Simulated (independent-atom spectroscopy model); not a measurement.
Calculated for a thin film: kinematic factor at the mean atomic weight, Rutherford cross section in the laboratory frame with L'Ecuyer screening, area = atoms × cross section. Energy loss, isotope splitting and nuclear resonances are left out, resolution is ideal, and atoms about as light as the ion give no peak. Conditions: 2 MeV ⁴He ions, scattering angle 160°.

Question: Which composition gives this spectrum?

| energy (keV) | relative intensity |
| --- | --- |
| 1120 | 1.9 |
| 1732 | 100.0 |

In this model the signal per atom, relative to the largest, is 0.0741 for the peak at 1120, 1.00 for the peak at 1732.

A. AlAg₂
B. AlAg
C. AlAg₄
D. Al₃Ag

Answer: C. Assignments: 1120 Al, 1732 Ag. Intensity over signal per atom gives Al 1.9/0.0741 ≈ 25, Ag 100.0/1.00 ≈ 100, in the ratio 1 : 4.
